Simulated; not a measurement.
## NaB2: balancing the decomposition

Level of theory: DFT PBE, scalar-relativistic, plane waves, PAW. All cells share a 420 eV cutoff and Γ-centred k meshes spaced at most about 0.3 Å⁻¹ (about 0.25 or finer for metals, 2π included). No spin polarisation.

Energies over the elements count from the elements' standard structures at the same level, with no fitted energy shifts.

All energies are static (0 K, no zero-point motion).

A trial structure of NaB2 (reached from: ordered superstructure of bcc; relaxed: space group Fmmm (No. 69), a = 3.156 Å, b = 5.849 Å, c = 9.788 Å) has a formation energy of 0.536 eV/atom. It holds B–B chains (shortest 1.58 Å). At its composition the lowest mixture among the elements and 3 reference phases computed alike (others may be missing) consists of these:

| phase | source | ΔE_f (eV/atom) |
| --- | --- | --- |
| Na (solid) | element | -0.001 |
| Na3B20 (Cmmm) | Materials Project | -0.060 |

The lowest database cell of Na (-0.001) lies slightly below the reference, hence the non-zero entry.

Problem. Write the balanced decomposition and find its energy per atom, per formula unit and per mole of formula units.

Solution. Balancing Na and B gives 10 NaB2 → 7 Na + Na3B20. The left side holds 30 atoms, and the products take 7/30 (Na) and 23/30 (Na3B20) of them. The mixture therefore lies at 7/30 × (-0.001) + 23/30 × (-0.060) = -0.046 eV/atom. The reaction energy is -0.046 − (0.536) = -0.582 eV/atom. Times 3 atoms that is -1.746 eV per NaB2, and times 96.485 it is -168 kJ per mole of NaB2. Decomposition is downhill, so the trial structure is unstable against this mixture.
